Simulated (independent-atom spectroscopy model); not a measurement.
LaGdCu₄Sn₄: electron backscattering and penetration

Material: LaGdCu₄Sn₄, density 7.938 g/cm³ (from a DFT-relaxed cell). Monte Carlo simulation with 6000 electron tracks, free-atom Dirac elastic cross sections and the Joy-Luo stopping power; no straggling, secondaries or channelling.

Beam tilt 0° from the normal.

```
beam (keV)  backscatter coefficient  mean exit energy / beam energy  depth holding 99 % of tracks (nm)  median deposition depth (nm)  radius holding 90 % of exits (nm)
         2                     0.36                            0.71                                 40                            11                                 19
        20                     0.40                            0.73                               1200                           350                                650
        30                     0.40                            0.73                               2300                           680                               1300
```

Run: 1.7 s of CPU time on 1 thread of Intel(R) Xeon(R) Processor @ 2.60GHz (shared host), peak memory 0.87 GiB.
